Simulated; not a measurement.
**WC-type RaS**

Computed with an electronic-structure code (plane waves, PAW, 600 eV cutoff): r²SCAN, scalar-relativistic, no spin polarisation, Γ-centred 6×6×6 mesh, 0.05 eV Gaussian smearing. The datasets are the program's generated set soft_2.

```
CELL_PARAMETERS angstrom
4.48427 0.00000 0.00000
-2.24213 3.88349 0.00000
0.00000 0.00000 4.09498
ATOMIC_POSITIONS crystal
Ra 0.00000 0.00000 0.00000
S 0.66667 0.33333 0.50000
```

This is a trial structure: the heavier alkaline earths' oxides and chalcogenides take the rock-salt structure.

The cell above was scaled in volume, and shape and atoms were relaxed at each volume within its symmetry. Energies are counted from the cell above.

| V (Å³/atom) | ΔE (meV/atom) | P (GPa) | gap on the mesh (eV) |
| --- | --- | --- | --- |
| 34.23 | 6.9 | 1.6 | 2.43 |
| 34.94 | 1.6 | 0.8 | 2.44 |
| 35.66 | 0.0 | 0.0 | 2.44 |
| 36.37 | 1.8 | -0.7 | 2.43 |
| 37.08 | ? | ? | ? |
| 38.15 | 18.9 | -2.2 | 2.38 |

Problem. Fill in the withheld row.

Solution. ΔE (meV/atom): 6.6, P (GPa): -1.4, gap on the mesh (eV): 2.41.

Problem. What do the points give for the equilibrium volume, the bulk modulus and its pressure derivative (third-order Birch–Murnaghan)?

Solution. V0 = 35.63 Å³/atom, B0 = 38 GPa, B0′ = 4.2.

B0·V0 = 38.0 GPa × 35.63 Å³ = 8.45 eV/atom sets the scale: near the minimum ΔE ≈ ½ B0 V0 x², with x = V/V0 − 1, and a pressure of 0.4 GPa squeezes the volume by about 1 %. At the ends of the curve: x = −3.9 % predicts 6.5 meV/atom and the run gives 6.9; x = +7.1 % predicts 21.2 meV/atom and the run gives 18.9. The curve is steeper than the parabola on the compressed side and flatter on the expanded side: the bulk modulus rises with pressure.

Semilocal functionals underestimate band gaps, commonly by a third or more. No spin–orbit coupling, a notable omission for heavy elements.

Wall times with 2 atoms in the input, where recorded: r2SCAN fixed-volume relaxation (5 runs), 28 to 40 s each; r2SCAN single point, 62 s. They ran on 2 threads of Arm Neoverse N1. Launch command: `dft run input.yaml --threads 2 --pin off --max-ram 3072MiB --backend cpu --events-out ev --progress --plain --runs-dir out`. This isn't a like-for-like benchmark. The hosts were shared, and the program was a development build.
